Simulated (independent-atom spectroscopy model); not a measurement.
PrMg₃: calculated X-ray and electron spectroscopy data

Density 3.523 g/cm³ (from a cell in the Crystallography Open Database); formula mass 214 g/mol; mass fractions Pr 65.9 %, Mg 34.1 %.

**Electron-excited X-ray lines.** Calculated thin-foil intensities (RBEB ionisation, xraylib yields and rates) for an ideal detector. Only a fixed set of main lines is modelled (Kα, Kβ; from Sc Lℓ, Lη, Lα, Lβ1-4,6,15, Lγ1-3; from Gd Mα and Mβ, which are rough), and Siegbahn partners within 80 eV are merged at their weighted mean. Lines under 0.5 % are left out.

Conditions: 200 keV beam, spectrum up to 20 keV.

```
energy (keV)  assignment  relative intensity
       1.254    Mg Kα1,2               100.0
       4.453       Pr Lℓ                 1.6
       5.031    Pr Lα1,2                41.2
       5.489      Pr Lβ1                18.2
       5.497      Pr Lβ4                 2.7
       5.593      Pr Lβ3                 4.2
       5.851   Pr Lβ2,15                 6.7
       6.327      Pr Lγ1                 3.1
       6.610    Pr Lγ2,3                 1.6
```

**X-ray fluorescence.** Simulated primary fluorescence of a thick homogeneous sample (Sherman equation, xraylib cascade cross sections); no secondary enhancement or detector response. Only a fixed set of main lines is modelled (Kα, Kβ; from Sc Lℓ, Lη, Lα, Lβ1-4,6,15, Lγ1-3; from Gd Mα and Mβ, which are rough), and Siegbahn partners within 80 eV are merged at their weighted mean. Lines under 1 keV or 0.3 % are left out.

Conditions: 12 keV photons, incidence 45°, take-off 45° from the surface.

```csv
energy (keV),assignment,relative intensity,depth (μm)
4.453,Pr Lℓ,3.1,4.7
4.929,Pr Lη,1.5,5.7
5.031,"Pr Lα1,2",100.0,6.0
5.489,Pr Lβ1,66.7,7.0
5.497,Pr Lβ4,10.3,7.0
5.593,Pr Lβ3,16.1,7.2
5.660,Pr Lβ6,1.1,7.4
5.851,"Pr Lβ2,15",21.4,7.8
6.327,Pr Lγ1,7.7,4.8
6.610,"Pr Lγ2,3",3.6,4.2
```

The depth is the 1/e sampling depth of each line in this geometry.

**Photoelectron survey.** Peak areas are calculated for a homogeneous solid (computed cross sections, dipole angular factors, TPP-2M paths, tabulated binding energies of the elements, no chemical shifts). The TPP-2M gap parameter is set to 0, which shortens the paths if the solid is an insulator. Listed are full shells bound by more than 14 eV, with kinetic energy above 150 eV and area above 1 % of the strongest (a doublet is listed only if both partners pass the cuts on binding and kinetic energy, and then whole if its stronger partner passes 1 %); Auger lines and the 2s levels of N, O and F are left out, and shallow levels are bands in real solids.

Conditions: photon energy 1486.7 eV, 60° between source and analyser.

```
binding energy (eV)  assignment  relative intensity
               22.3       Pr 5p                 4.6
               37.4       Pr 5s                 1.6
               49.3       Mg 2p                 6.2
               88.6       Mg 2s                11.3
              115.1       Pr 4d                46.5
              217.6    Pr 4p3/2                18.9
              236.3    Pr 4p1/2                 9.0
              304.5       Pr 4s                 7.5
              928.8    Pr 3d5/2               100.0
              948.3    Pr 3d3/2                67.1
             1303.0       Mg 1s                53.2
```

**Photon attenuation.** Mixture-rule values, computed from tabulated elemental coefficients (Elam et al. 2002): photoabsorption, coherent and incoherent scattering.

```
hν (keV)  μ/ρ (cm²/g)  half-value layer (mm)  photo (%)  coherent (%)  incoherent (%)
    5.57        186.0                 0.0106       98.0           2.0             0.0
    5.73        172.8                 0.0114       97.8           2.1             0.0
      15        52.23                 0.0377       97.0           2.8             0.2
   17.48        34.64                 0.0568       96.1           3.6             0.3
      40        3.828                  0.514       86.5          10.3             3.2
      50        10.65                  0.185       96.2           2.6             1.2
     100        1.763                   1.12       88.1           5.0             6.8
   140.5       0.7601                   2.59       78.7           6.4            15.0
     356       0.1413                   13.9       32.2           6.1            61.7
     543      0.09341                   21.1       16.6           4.1            79.3
```
